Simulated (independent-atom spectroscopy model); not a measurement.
X-ray reflectivity of Hf / Si

Simulated: specular X-ray reflectivity by Parratt recursion with Névot-Croce roughness and Henke factors; no beam divergence or background; θ is the grazing angle of incidence, not 2θ. Photon energy 8047.8 eV; layers from the top.

| layer | density (g/cm³) | thickness (nm) | roughness of its top (nm) |
| --- | --- | --- | --- |
| Hf | 12.86 | 2.42 | 0.7 |
| Si | 2.33 | substrate | 0.81 |

```
θ (°)  log₁₀ R
  0.1    -0.02
 0.15    -0.04
  0.2    -0.06
 0.25    -0.34
  0.3    -0.56
 0.35    -0.72
  0.4    -0.87
 0.45    -1.01
  0.5    -1.14
 0.55    -1.27
  0.6    -1.40
 0.65    -1.53
  0.7    -1.65
 0.75    -1.78
  0.8    -1.91
 0.85    -2.04
  0.9    -2.18
 0.95    -2.32
    1    -2.46
 1.05    -2.60
  1.1    -2.75
 1.15    -2.91
  1.2    -3.07
 1.25    -3.23
  1.3    -3.40
 1.35    -3.58
  1.4    -3.77
 1.45    -3.96
  1.5    -4.16
 1.55    -4.37
  1.6    -4.58
 1.65    -4.80
  1.7    -5.02
 1.75    -5.23
  1.8    -5.41
 1.85    -5.56
  1.9    -5.68
 1.95    -5.76
    2    -5.83
 2.05    -5.89
  2.1    -5.95
 2.15    -6.01
  2.2    -6.08
 2.25    -6.16
  2.3    -6.25
 2.35    -6.35
  2.4    -6.46
 2.45    -6.57
  2.5    -6.69
 2.55    -6.82
```

The reflectivity stays below one half from 0.25° on. Away from its ends the grid shows no minima deeper than 0.02 in log₁₀ R, and log₁₀ R is -6.8 at 2.55°.
